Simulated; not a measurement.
An input:

Input:
```yaml
crystal:
  lattice:
    - [-1.5113455399, 1.5113455399, 3.798351834]
    - [1.5113455399, -1.5113455399, 3.798351834]
    - [1.5113455399, 1.5113455399, -3.798351834]
  atoms:
    - { symbol: Fe, position: [0.3345562945, 0.3345562945, 0.0] }
    - { symbol: Fe, position: [0.6654437055, 0.6654437055, 0.0] }
    - { symbol: Si, position: [0.0, 0.0, 0.0] }
kpoints:
  mp_grid: { grid: [19, 19, 19] }
  band_path:
    path:
      - [[0.0, 0.0, 0.0], [0.0, 0.0, 0.5], [0.25, 0.25, 0.25], [0.0, 0.5, 0.0], [0.0, 0.0, 0.0], [0.5, 0.5, -0.5], [0.2895801254, 0.7104198746, -0.2895801254]]  # Γ-X-P-N-Γ-M-S
      - [[-0.2895801254, 0.2895801254, 0.2895801254], [0.0, 0.0, 0.0]]  # S_0-Γ
      - [[0.0, 0.0, 0.5], [-0.0791602508, 0.0791602508, 0.5]]  # X-R
      - [[0.5, 0.5, -0.0791602508], [0.5, 0.5, -0.5]]  # G-M
    npoints: 12
hamiltonian:
  xc: r2scan
  pseudopotentials: { kind: paw }
magnetization: { spin_polarized: true }
scf:
  n_extra_bands: 11
  convergence: { dr2_threshold: 0.0000000001 }
  occupations: { method: gaussian, width: 0.05 }
checkpoint: { write: metal.run }
output:
  forces: true
  stress: true
  eigenvalues: true
  cutoff_correction: 700 eV
  dos:
    e_range: [-15.0, 12.0]
    de: 0.05
    nscf_kmesh: { grid: [29, 29, 29] }
    projected: { site_lists: { cell: [Fe, Si] } }
```

**Question.** How many symmetry operations and irreducible k-points will the run report?

**Answer.** 16 operations, 550 of 6859 k-points.

**Question.** With a cutoff of 500 eV, how many plane waves at Γ?

**Answer.** 881.

It took very roughly 8 core-minutes on shared server cores.

Space group I4/mmm (MoSi2 or CaC2 type). The first step of the workflow began from a Materials Project structure, measured or hypothetical; the Crystallography Open Database copy checked does not list it. Its standing as an ambient phase is unchecked. The r²SCAN relaxation kept the symmetry of its start; whether a distortion lowers the energy is not shown. The run started spin-polarised, from site moments not listed above. Spin order of the final state: ferromagnetic, the only order run, not a proven ground state. Other orbital occupations within this spin state were not tried.

Potentials: the later of the program's two PAW sets.

The program is a plane-wave DFT code.
